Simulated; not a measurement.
Below is a relaxed structure of Y2Pt. The cell was found from a structure generator's guess, not taken from experiment.

These are results of DFT PBE, scalar-relativistic, plane waves, PAW, not measurements. Cutoff 420 eV, Γ-centred mesh, Gaussian smearing, no spin polarisation.

```
CELL_PARAMETERS angstrom
4.10938 0.00000 0.00000
-2.05469 3.55883 0.00000
0.00000 0.00000 6.18903
ATOMIC_POSITIONS crystal
Y 0.66667 0.33333 0.75764
Y 0.33333 0.66667 0.24236
Pt 0.00000 0.00000 0.00000
```

The zero of energy is the elements' standard structures at the same level; no fitted shifts are applied.

Question: What space group does it have?

Answer: P-3m1 (No. 164), the cadmium iodide type. Conventional cell: a = 4.109 Å, c = 6.189 Å. Y is surrounded by 3 Pt at 2.81 Å and 12 Y at 3.82–4.11 Å; Pt has 6 Y at 2.81 Å.

Question: How far does it lie from the elements in energy?

Answer: −0.74 eV/atom. A negative formation energy is needed for stability but isn't enough: competing phases decide.

Question: Is it a metal?

Answer: Yes, bands cross the Fermi level on the 12×12×8 mesh.

Question: From what recipe could a structure generator have reached it?

Answer: One such recipe: close-packed layers stacked ABC, next cell at A (P-3m1, No. 164). Other recipes can lead to the same cell.

The last run used a 12×12×8 mesh (in the run's order of axes) for its 3-atom cell and Gaussian smearing of 0.10 eV. These runs have no spin–orbit coupling, which can matter for Pt. Symmetry constrained the relaxation, so the result can be a saddle point.

Wall time of the runs with 3 atoms in the input, where recorded: PBE single point, 1.6 s; PBE cell relaxation (3 runs), 13 to 85 s each. They ran on one thread of Arm Neoverse V1. Launch command: `dft run input.yaml --threads 1 --pin off --max-ram 2048MiB --backend cpu --events-out ev --progress --plain --runs-dir out`. This isn't a like-for-like benchmark. The hosts were shared with other jobs. The program was a development build.
